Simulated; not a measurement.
YP:
```
YP
1.0
    0.00000     2.83505     2.83505
    2.83505     0.00000     2.83505
    2.83505     2.83505     0.00000
P Y
1 1
Direct
  0.00000   0.00000   0.00000
  0.50000   0.50000   0.50000
```

Relaxed with PBE. Special points in fractions of this cell's reciprocal vectors: Γ (0.000, 0.000, 0.000); X (0.500, 0.000, 0.500); U (0.625, 0.250, 0.625); K (0.375, 0.375, 0.750); L (0.500, 0.500, 0.500); W (0.500, 0.250, 0.750).

Question: List the band energies nearest the Fermi level at these points for DFT-PBE with PAW potentials.

Answer: In eV from the Fermi level; about four levels below and three above (degenerate sets whole), none deeper than 8.9 eV; points with the same levels are listed once.

```json
[
 {"k": "Γ", "below": "–", "above": "0.36 0.36 0.36"},
 {"k": "X", "below": "-2.65 -0.71 -0.71 -0.46", "above": "3.29 4.52 4.97 4.97"},
 {"k": "U", "below": "-2.64 -2.51 -1.44", "above": "1.42 4.39 4.71"},
 {"k": "L", "below": "-8.76 -4.26 -2.04 -2.04", "above": "3.94 4.15 4.15"},
 {"k": "W", "below": "-2.31 -2.31 -2.28", "above": "2.90 2.90 4.03"}
]
```

Space group Fm-3m (rock salt). The workflow started from an entry of the Crystallography Open Database (COD). Its standing as an ambient phase is unchecked. The cell was relaxed with PBE under the symmetry of its start; whether a distortion lowers the energy is not shown. No spin polarisation was allowed. Spin–orbit coupling is left out wherever it is not named.

Potentials: the later of the program's two PAW sets.
